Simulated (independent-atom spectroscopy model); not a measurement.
Simulated ion backscattering from a thin film (Rutherford cross sections with L'Ecuyer screening, mean atomic weights, no energy loss or resonances); ideal resolution, and atoms about as light as the ion give no peak. Conditions: 2 MeV ⁷Li ions, scattering angle 170°.

Q: Which composition gives this spectrum?

```
energy (keV)  relative intensity
        1607               100.0
        1649                99.7
```

In this model the signal per atom, relative to the largest, is 0.752 for the peak at 1607, 1.00 for the peak at 1649.

A. NdTe₃
B. Nd₂Te₅
C. NdTe₂
D. Nd₃Te₄

A: D. Assignments: 1607 Te, 1649 Nd. Intensity over signal per atom gives Te 100.0/0.752 ≈ 130, Nd 99.7/1.00 ≈ 100, in the ratio 4 : 3.
